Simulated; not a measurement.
A run. Input:

Input:
```yaml
crystal:
  lattice:
    - [-2.1403570997, 3.0192924743, 6.4173449041]
    - [2.1403570997, -3.0192924743, 6.4173449041]
    - [2.1403570997, 3.0192924743, -6.4173449041]
  atoms:
    - { symbol: In, position: [0.0, 0.0, 0.0] }
    - { symbol: In, position: [0.6595919683, 0.6595919683, 0.0] }
    - { symbol: In, position: [0.3404080317, 0.3404080317, 0.0] }
    - { symbol: Sb, position: [0.5, 0.0, 0.5] }
    - { symbol: Te, position: [0.1712123464, 0.6712123464, 0.5] }
    - { symbol: Te, position: [0.8287876536, 0.3287876536, 0.5] }
kpoints:
  mp_grid: { grid: [12, 12, 12] }
  band_path:
    path:
      - [[0.0, 0.0, 0.0], [0.5, 0.5, -0.5], [0.2778100469, 0.7221899531, -0.2778100469]]  # Γ-X-F_2
      - [[-0.2778100469, 0.2778100469, 0.2778100469], [0.0, 0.0, 0.0], [0.3053400586, -0.3053400586, 0.3053400586]]  # Σ_0-Γ-Y_0
      - [[0.6946599414, 0.3053400586, -0.3053400586], [0.5, 0.5, -0.5]]  # U_0-X
      - [[0.0, 0.0, 0.0], [0.0, 0.5, 0.0], [0.25, 0.25, 0.25], [0.5, 0.0, 0.0], [0.0, 0.0, 0.0], [0.0, 0.0, 0.5], [0.25, 0.25, 0.25]]  # Γ-R-W-S-Γ-T-W
    npoints: 10
basis: { xc_grid: 2 }
hamiltonian:
  xc: lda
  pseudopotentials: { kind: paw }
scf:
  n_extra_bands: 12
  convergence: { dr2_threshold: 0.0000000001 }
  occupations: { method: gaussian, width: 0.05 }
checkpoint: { write: metal.run }
output:
  forces: true
  stress: true
  eigenvalues: true
  cutoff_correction: 700 eV
  dos:
    e_range: [-15.0, 12.0]
    de: 0.05
    nscf_kmesh: { grid: [18, 18, 18] }
    projected: { site_lists: { cell: [In, Sb, Te] } }
```

Output (shortened):

```
basis.fft_grid_basis auto: the FFT boxes are laid along the combinations [[1, 0, 1], [0, 1, 1], [0, 0, 1]] of the cell's own vectors, 6.039, 4.281 and 7.408 Å …
Pseudopotential: In, paw, valence charge 13
Pseudopotential: Sb, paw, valence charge 15
Pseudopotential: Te, paw, valence charge 16
Functional definition: SPW92
Crystal: 6 atoms, lattice volume = 165.885 Å³
Basis set: ecut = 420 eV, 3237 PW (Γ), FFT grids on a1+a3, a2+a3, a3, exchange–correlation on 90×60×100 points (8 copies of the dense FFT grid, shifted against one another)
Bands: 55, of which v1, the nominal top of the filled ones, is band 43 counted from 1 (42 counted from 0)
Symmetry: 8 space group operations
Space group: Immm (ITA 71), of the structure as read, at distance tolerance 5.5e-5 Å
k-points: 280 of 1728
SCF iter   1: F=—  HF=-36363.069725 eV  |F-HF|=—  |Δ(HF+E_count)|=         —  Δρ=6.97e-3  dr2=4.26e-2  ethr=1.77e-3  ⟨swp⟩=6.9  Hψ=68023  notcnv=0  defer=497
preconditioner: auto → Kerker (q_TF=auto, 2.445 Å⁻¹)
SCF iter   2: F=—  HF=-36363.053062 eV  |F-HF|=—  |Δ(HF+E_count)|=   1.67e-2  Δρ=3.35e-3  dr2=1.01e-2  ethr=4.96e-5  ⟨swp⟩=2.0  Hψ=25037  notcnv=0  defer=981
SCF iter   3: F=—  HF=-36363.050138 eV  |F-HF|=—  |Δ(HF+E_count)|=   2.92e-3  Δρ=5.46e-4  dr2=4.83e-4  ethr=1.18e-5  ⟨swp⟩=2.6  Hψ=27535  notcnv=0  defer=981
SCF iter   4: F=—  HF=-36363.050039 eV  |F-HF|=—  |Δ(HF+E_count)|=   9.89e-5  Δρ=2.36e-4  dr2=1.14e-4  ethr=5.62e-7  ⟨swp⟩=2.0  Hψ=25522  notcnv=0  defer=981
SCF iter   5: F=—  HF=-36363.050019 eV  |F-HF|=—  |Δ(HF+E_count)|=   1.98e-5  Δρ=4.97e-5  dr2=7.42e-6  ethr=1.33e-7  ⟨swp⟩=2.0  Hψ=16654  notcnv=0  defer=981
SCF iter   6: F=—  HF=-36363.049985 eV  |F-HF|=—  |Δ(HF+E_count)|=   3.40e-5  Δρ=1.19e-5  dr2=4.13e-7  ethr=8.63e-9  ⟨swp⟩=2.6  Hψ=24804  notcnv=0  defer=981
SCF iter   7: F=—  HF=-36363.049985 eV  |F-HF|=—  |Δ(HF+E_count)|=   7.10e-8  Δρ=4.40e-6  dr2=7.79e-8  ethr=4.81e-10  ⟨swp⟩=2.0  Hψ=23782  notcnv=0  defer=981
SCF iter   8: F=—  HF=-36363.049985 eV  |F-HF|=—  |Δ(HF+E_count)|=   1.58e-8  Δρ=1.37e-6  dr2=1.11e-8  ethr=9.06e-11  ⟨swp⟩=2.2  Hψ=25115  notcnv=0  defer=981
SCF iter  10: F=-36363.049985 eV  HF=-36363.049985 eV  |F-HF|=1.46e-11  |Δ(HF+E_count)|=  1.46e-11  Δρ=1.02e-7  dr2=4.35e-11  ethr=1.00e-12  ⟨swp⟩=12.0  Hψ=77298  notcnv=0
SCF 1 converged in 10 iterations: F = -36363.049985 eV  dr2 = 4.35e-11
NSCF: frozen V_eff on 114 k-points
NSCF: frozen V_eff on 865 k-points
SCF converged after 10 iterations
Free energy (F): -36363.049985 eV
Harris-Foulkes:  -36363.049985 eV  (|F-HF|=1.46e-11)
Internal energy: -36363.048239 eV  (E = F + TS)
E sigma→0 (E₀):  -36363.049112 eV
Entropy (-TS):   -0.001745 eV (-0.291 meV/atom)
Estimated correction to a cutoff of 700 eV: -0.008322 eV
Fermi energy:    10.070982 eV
--- Per-component energies (eV) ---
  E_band       = -722.749099
  E_kinetic    = 1304.133313
  E_local      = -7173.347384  (includes V_loc(G=0)·N_el)
  E_nonlocal   = 867.524661
  E_hartree    = 3529.634122
  E_xc         = -1029.005484
  E_vxc        = -613.809457  (∫ρ·V_xc dr)
  E_paw        = -25490.500160  (= ΣΔE_a)
  E_vpaw       = -2166.518170  (= ΣTr[D̂ρ^β])
  E_aug_tail   = -0.000316  (compensation charges beyond the density's cutoff)
  E_ewald      = -8374.256746
  E_core_change = 2.769755  (= ΣΔE_core)
  E_smearing   = -0.001745  (= −TS)
  E_closure    =  0.000000  (closes the sum)
  Σ components = -36363.049985   (vs F -36363.049985, Δ=0.00e0)
  [band-id]    e_kinetic+e_local+e_nonlocal+2·e_hartree+e_vxc+e_vpaw+e_augmentation_tail = -722.749110   (vs E_band -722.749099, Δ=-1.06e-5)
--- Forces (eV/Å), atoms counted from 1 ---
  atom   1  In     0.00000000     0.00000000     0.00000000
  atom   2  In     0.00000000     0.00000000     0.00145607
  atom   3  In     0.00000000     0.00000000    -0.00145607
  atom   4  Sb     0.00000000     0.00000000     0.00000000
  atom   5  Te     0.00000000     0.00000000    -0.00116561
  atom   6  Te     0.00000000     0.00000000     0.00116561
  max |Σ_I F_I| component: 2.17e-19 eV/Å
--- Stress (GPa, compression-positive) ---
        0.004596       0.000000       0.000000
        0.000000      -0.004659       0.000000
        0.000000       0.000000       0.000677
  P = ⅓ Tr σ = 0.0002 GPa (0.002 kbar)
--- Band table (eV; the first three rows and the last of 280) ---
  k-point 0: bands = ["-26.7429", "-26.7426", "-26.7407", "-26.7401", "-26.7357", "-26.7348", "-26.7347", "-26.7346", "-26.7343", "-26.7336", "-18.5023", "-18.5000", "-18.4845", "-18.4835", "-18.4797", "-4.6600", "-4.6052", "-4.5272", "-4.5058", "-4.4790", …
  k-point 1: bands = ["-26.7428", "-26.7426", "-26.7407", "-26.7402", "-26.7357", "-26.7348", "-26.7347", "-26.7345", "-26.7342", "-26.7336", "-18.5024", "-18.4998", "-18.4842", "-18.4835", "-18.4798", "-4.6572", "-4.6068", "-4.5287", "-4.5088", "-4.4791", …
  k-point 2: bands = ["-26.7426", "-26.7425", "-26.7407", "-26.7403", "-26.7357", "-26.7349", "-26.7345", "-26.7343", "-26.7341", "-26.7336", "-18.5026", "-18.4994", "-18.4834", "-18.4834", "-18.4800", "-4.6498", "-4.6116", "-4.5325", "-4.5164", "-4.4872", …
  k-point 279: bands = ["-26.7430", "-26.7424", "-26.7407", "-26.7401", "-26.7357", "-26.7351", "-26.7348", "-26.7343", "-26.7342", "-26.7335", "-18.5023", "-18.5000", "-18.4845", "-18.4835", "-18.4797", "-4.7191", "-4.5474", "-4.5375", "-4.5074", "-4.4908", …
```

Cost: roughly 14 core-minutes on shared cores.

The workflow started from a Materials Project entry (that database holds measured and hypothetical structures alike); the Crystallography Open Database copy checked does not list it. Whether it is the stable phase at ambient conditions was not checked. The LDA relaxation kept the symmetry of its start; whether a distortion lowers the energy is not shown. Spin–orbit coupling is left out wherever it is not named.

Potentials: the later of the program's two PAW sets.

The program is a plane-wave DFT code.
